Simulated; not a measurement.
With the unnamed program at the PBEsol level (PAW), SnRu₃N in the anti-perovskite structure (Pm-3m) relaxes to a = 4.041 Å. Sn has 12 nearest neighbours from 2.86 Å (cuboctahedral); N has 6 nearest neighbours from 2.02 Å (octahedral). Its formation energy from the elements is 0.065 eV/atom, with no fitted shifts.

Electronic character: metallic (no gap). Gap from PBEsol with spin–orbit coupling: none (metallic). The magnetic state found is non-magnetic (starting moments vanished).

The bulk modulus is 269 GPa. The relaxed-ion elastic constants in GPa are C11 = 411, C12 = 199, C44 = 112. The elastic constants imply a Debye temperature near 446 K. The highest mode at Γ lies at 10.33 THz.

The start of the workflow was typed in or built on a structure type; neither database checked (COD, Materials Project) lists it. Its standing as an ambient phase is unchecked. The PBEsol relaxation kept the symmetry of its start; whether a distortion lowers the energy is not shown. The workflow began spin-polarised and lost its moments. As this level gives no gap, shear constants depend on the k-mesh and smearing (Fermi–Dirac, 0.1 eV here). As this level gives no gap, phonon frequencies hold no LO–TO term and depend on the k-mesh and smearing (Fermi–Dirac, 0.1 eV here). The references are the lowest solids computed at this level, not always the standard phases (solids in place of the gases). Scalar-relativistic: spin–orbit coupling is off unless named, which matters more the heavier the elements.

Potentials: the earlier of the program's two PAW sets. The files were generated under PBE; for other functionals the program regenerates the frozen cores, and for LDA and PBEsol the local potential too.
